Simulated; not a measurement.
# Property card for Rb₂Te

Rb$_{2}$Te:
```
CELL_PARAMETERS angstrom
      0.00000     4.21617     4.21617
      4.21617     0.00000     4.21617
      4.21617     4.21617     0.00000
ATOMIC_POSITIONS crystal
  Rb 0.25000 0.25000 0.25000
  Rb 0.75000 0.75000 0.75000
  Te 0.00000 0.00000 0.00000
```

Space group Fm-3m (No. 225), anti-fluorite; conventional cell a = b = c = 8.4323 Å, α = β = γ = 90.00°.

Method: DFT-PBEsol with PAW potentials. Structure relaxed to zero pressure with the same functional. Other levels are named where they apply.

**Cell and energy**

* **Volume per atom**: 49.96 Å³
* **Density**: 3.31 g/cm³
* **Formation energy from the elements (no fitted shifts)**: -982 meV/atom

**Electronic structure**

- Band gap = 1.90 eV (indirect)
- Valence-band maximum = at X
- Conduction-band minimum = at Γ
- Smallest direct gap on the standard path = 2.14 eV
- Electron effective mass = 0.29 mₑ (isotropic)
- Electron effective mass with spin–orbit coupling = 0.29 mₑ (isotropic)
- Hole effective mass with spin–orbit coupling = 1.7, 1.7, 3.9 mₑ (principal values)
- HSE06 gap on the PBEsol cell = 2.74 eV
- Gap with spin–orbit coupling = 1.71 eV

**Mechanics**

Bulk modulus (Birch–Murnaghan fit): 12.7 GPa
Pressure derivative B′: 4.5
Elastic constants (relaxed ions, GPa): C11 = 21.1, C12 = 8.6, C44 = 5.3
Mechanical stability: stable (all eigenvalues of C positive)
Hill bulk and shear moduli: 12.7 and 5.7 GPa
Young's modulus: 14.9 GPa
Poisson's ratio: 0.31
Debye temperature from the elastic constants: 119 K

**Dielectric response**

- Electronic dielectric constant ε∞ (DFPT): 3.52
- Born charges (a third of the trace): Rb +0.97, Te -1.94 e

**Charges**

* **Bader charges**: Rb +0.72, Te -1.45 e

The first step of the workflow began from a Materials Project structure, measured or hypothetical; the Crystallography Open Database copy checked does not list it. Its standing as an ambient phase is unchecked. The PBEsol relaxation kept the symmetry of its start; its stability against distortions is not shown here. The references are the lowest solids computed at this level, not always the standard phases. Spin–orbit coupling is left out wherever it is not named.

Potentials: the later of the program's two PAW sets.
